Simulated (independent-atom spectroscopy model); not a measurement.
X-ray reflectivity of Pd / InP / Ru / GaP / MgO

Calculated: specular X-ray reflectivity by Parratt recursion with Névot-Croce roughness and Henke factors; no beam divergence or background; θ is the grazing angle of incidence, not 2θ. Photon energy 8047.8 eV; layers from the top.

| layer | density (g/cm³) | thickness (nm) | roughness of its top (nm) |
| --- | --- | --- | --- |
| Pd | 11.68 | 2.67 | 0.89 |
| InP | 4.46 | 22.4 | 0.65 |
| Ru | 10.81 | 28.8 | 0.96 |
| GaP | 3.67 | 19.3 | 0.49 |
| MgO | 3.58 | substrate | 0.71 |

(θ (°), log₁₀ R): (0.060, -0.01), (0.070, -0.02), (0.080, -0.02), (0.090, -0.02), (0.100, -0.02), (0.110, -0.02), (0.120, -0.03), (0.130, -0.03), (0.140, -0.03), (0.150, -0.04), (0.160, -0.04), (0.170, -0.04), (0.180, -0.05), (0.190, -0.05), (0.200, -0.05), (0.210, -0.06), (0.220, -0.06), (0.230, -0.07), (0.240, -0.08), (0.250, -0.09), (0.260, -0.10), (0.270, -0.11), (0.280, -0.14), (0.290, -0.17), (0.300, -0.25), (0.310, -0.42), (0.320, -0.78), (0.330, -0.56), (0.340, -0.31), (0.350, -0.24), (0.360, -0.24), (0.370, -0.29), (0.380, -0.39), (0.390, -0.62), (0.400, -1.28), (0.410, -1.62), (0.420, -0.71), (0.430, -0.45), (0.440, -0.38), (0.450, -0.40)

The reflectivity stays below one half from 0.38° on. Away from its ends the grid shows 2 minima deeper than 0.02 in log₁₀ R, and log₁₀ R is -0.4 at 0.45°.
